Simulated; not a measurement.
Given:

ZnCu (CsCl type, Pm-3m), a = 2.9076 Å, b = 2.9076 Å, c = 2.9076 Å, α = 90.00°, β = 90.00°, γ = 90.00°.

This is the PBEsol-relaxed structure.

Question: All from PBEsol (plane waves, PAW), unless another level is named. Estimate the highest zone-centre frequency.

Answer: 211 cm^-1.

Question: Give the bulk modulus (Birch–Murnaghan fit).

Answer: 138 GPa.

The PBEsol relaxation kept the symmetry of its start. The run is not spin-polarised. As this level gives no gap, phonon frequencies hold no LO–TO term and depend on the k-mesh and smearing (Fermi–Dirac, 0.1 eV here).

Potentials: the earlier of the program's two PAW sets. The files were generated under PBE; for other functionals the program regenerates the frozen cores, and for LDA and PBEsol the local potential too.
